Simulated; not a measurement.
B2Ir:
```
CELL_PARAMETERS angstrom
      3.06133     0.00000     0.00000
     -1.53066     2.65119     0.00000
      0.00000     0.00000     7.02068
ATOMIC_POSITIONS crystal
  Ir 0.66667 0.33333 0.75000
  Ir 0.33333 0.66667 0.25000
  B  0.66667 0.33333 0.44035
  B  0.33333 0.66667 0.55965
  B  0.33333 0.66667 0.94035
  B  0.66667 0.33333 0.05965
```

Relaxed with r²SCAN. Special points in fractions of this cell's reciprocal vectors: Γ (0.000, 0.000, 0.000); M (0.500, 0.000, 0.000); K (0.333, 0.333, 0.000); A (0.000, 0.000, 0.500); L (0.500, 0.000, 0.500); H (0.333, 0.333, 0.500).

Q: List the band energies nearest the Fermi level at these points for r²SCAN (plane waves, PAW).

A: In eV from the Fermi level; about four levels below and three above (degenerate sets whole), none deeper than 8.9 eV; points with the same levels are listed once.

```json
[
 {"k": "Γ", "below": "-4.79 -4.79 -3.16 -3.09 -3.09", "above": "1.47 1.47 3.84 3.84"},
 {"k": "M", "below": "-3.15 -1.34 -0.81 -0.04", "above": "0.39 3.35 4.03"},
 {"k": "K", "below": "-3.74 -3.74 -2.74 -1.45 -1.45", "above": "1.70 1.70 2.42"},
 {"k": "A", "below": "-3.83 -3.83 -3.83 -3.83", "above": "2.47 2.47 2.47 2.47"},
 {"k": "L", "below": "-2.72 -2.72 -1.49 -1.49", "above": "0.20 0.20 0.74 0.74"},
 {"k": "H", "below": "-1.22 -1.22 -1.05 -1.05", "above": "2.33 2.33 5.19 5.19"}
]
```

Space group P6_3/mmc. The start of the workflow was typed in or built on a structure type; neither database checked (COD, Materials Project) lists it. Whether it is the stable phase at ambient conditions was not checked. The r²SCAN relaxation kept the symmetry of its start; whether a distortion lowers the energy is not shown. No spin polarisation was allowed. Spin–orbit coupling is left out wherever it is not named.

Potentials: the earlier of the program's two PAW sets. The files were generated under PBE; for other functionals the program regenerates the frozen cores, and for LDA and PBEsol the local potential too.
